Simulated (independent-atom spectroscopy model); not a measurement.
Model calculation of the refractive index n = 1 − δ + i β from Henke atomic scattering factors, independent atoms; the tables cover 30 eV to 30 keV.

The intended calculation: Er₂CoTe₂S₂O₁₄, density 5.344 g/cm³, photon energy 6930.3 eV.

Question: This was typed. What does the program do?

```yaml
formula: Er2CoTe2S2O14
density: 0.5344   # g/cm3
photon_energy: 6930.3   # eV
```

Answer: It runs and returns δ = 1.958e-06, β = 1.497e-07. The density was typed ten times too small, and δ and β scale with it. The sound input gives δ = 1.958e-05 and β = 1.497e-06.
